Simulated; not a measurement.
Values for one crystal, relaxed and computed with PBEsol in a plane-wave PAW code; other levels are named.

```yaml
volume_per_atom: 27.71 Å³
electronic_character: metallic (no gap)
debye_temperature_from_the_elastic_constants: 162 K
Formation energy from the elements (no fitted shifts): 0.032 eV/atom
highest_zone_centre_frequency: 14.2 meV
Gap with spin–orbit coupling: none (metallic)
hill_bulk_and_shear_moduli: 54.4 and 15.1 GPa
```

### Question
Which of these materials gives this?
A. BP, rock salt
B. InSb, NiAs type
C. SnMo2C, P6_3/mmc (Sn on 2d, Mo on 4f, C on 2a)
D. VN, P-43m (V on 4e, N on 4e)

### Answer
B, InSb, NiAs type

The start of the workflow was typed in or built on a structure type; neither database checked (COD, Materials Project) lists it. It is not the phase usual at ambient conditions (space group No. 216). The cell was relaxed with PBEsol under the symmetry of its start; of distortions, only those at the zone centre were tested. As this level gives no gap, shear constants depend on the k-mesh and smearing (Fermi–Dirac, 0.1 eV here). The references are the lowest solids computed at this level, not always the standard phases. Scalar-relativistic: spin–orbit coupling is off unless named, which matters more the heavier the elements.

Potentials: the earlier of the program's two PAW sets. The files were generated under PBE; for other functionals the program regenerates the frozen cores, and for LDA and PBEsol the local potential too.
